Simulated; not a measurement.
Kick test of a cell of Li₂HfO₃

The structure comes from a generated guess, relaxed at this level; another structure or a mixture of phases may lie lower.

Method: DFT PBE, scalar-relativistic, plane waves, PAW. Settings: cutoff 420 eV, Γ-centred mesh 6×6×6 on the computed 6-atom cell, Gaussian smearing of 0.02 eV; no spin polarisation.

The cell below (6 atoms, space group R-3m (No. 166)) is relaxed within its symmetry.

```cif
data_structure
_symmetry_space_group_name_H-M 'P 1'
_symmetry_Int_Tables_number 1
_cell_length_a 4.1958
_cell_length_b 4.1958
_cell_length_c 4.1958
_cell_angle_alpha 83.798
_cell_angle_beta 83.798
_cell_angle_gamma 83.798
_cell_volume 72.66
loop_
_atom_site_label
_atom_site_type_symbol
_atom_site_fract_x
_atom_site_fract_y
_atom_site_fract_z
_atom_site_occupancy
Li1 Li 0.81737 0.81737 0.81737 1
Li2 Li 0.18263 0.18263 0.18263 1
Hf1 Hf 0.50000 0.50000 0.50000 1
O1 O 0.50000 0.00000 0.50000 1
O2 O 0.50000 0.50000 0.00000 1
O3 O 0.00000 0.50000 0.50000 1
```

For the test a repeat of it with 12 atoms (edges 4.20, 4.20, 8.39 Å) was strained at random (σ = 1.5 % a component), the atoms were moved at random (σ = 0.05 Å), and all was relaxed again on a coarse 4×4×2 mesh (in the run’s order of axes) with 0.10 eV smearing, with no symmetry imposed.

These runs have no spin–orbit coupling, which can matter for Hf.

Task: Does it come back?

Result: It doesn't return. The energy falls by 121 meV/atom on that mesh, the volume changes by -15.3 %, and the end has space group C2/c (No. 15) at a loose tolerance. Relaxed again on a 6×6×4 mesh with 0.02 eV smearing, the new structure lies 120 meV/atom below the first (mesh in the axes of the run's cell; the cell below is made exact in the group named). Space group C2/c (No. 15), monoclinic, a = 5.771 Å, b = 5.483 Å, c = 8.093 Å, β = 106.0°. Li has 3 O at 2.00–2.09 Å, 2 O at 2.29–2.33 Å, 1 Li at 2.32 Å, 1 Li at 2.46 Å, 1 O at 2.50 Å, 1 Li at 2.81 Å, 1 Hf at 2.83 Å and 3 Hf at 3.01–3.15 Å; Hf is surrounded by 6 O at 2.07–2.15 Å, 2 Li at 2.83 Å and 6 Li at 3.01–3.15 Å; O on a site of symmetry 1 is surrounded by 2 Li at 2.00–2.02 Å, 2 Hf at 2.07–2.15 Å and 2 Li at 2.29–2.33 Å; O on a site of symmetry -1 is surrounded by 2 Li at 2.09 Å, 2 Hf at 2.11 Å and 2 Li at 2.50 Å.

```
Li Hf O
1.0
     2.88560   -2.74174    0.00000
     2.88560    2.74174    0.00000
    -2.23162    0.00000    7.77926
Li Hf O
4 2 6
Direct
  0.95673 0.77273 0.07686
  0.77273 0.95673 0.57686
  0.22727 0.04327 0.42314
  0.04327 0.22727 0.92314
  0.60595 0.39405 0.25000
  0.39405 0.60595 0.75000
  0.09251 0.26389 0.17685
  0.90749 0.73611 0.82315
  0.50000 0.50000 0.50000
  0.50000 0.50000 0.00000
  0.73611 0.90749 0.32315
  0.26389 0.09251 0.67685
```

Wall-clock times, where recorded: PBE single point (12 atoms), 3.9 s; PBE cell relaxation (3 runs, 6 to 12 atoms), 5.1 s to 2.9 min each. They ran on one thread of Intel Xeon 6975P-C (Granite Rapids). Launch command: `dft run input.yaml --threads 1 --pin off --max-ram 2560MiB --backend cpu --events-out ev --progress --plain --runs-dir out`. The times give a sense of scale, and aren't a controlled comparison. The hosts were shared with other jobs. The program was a development build.
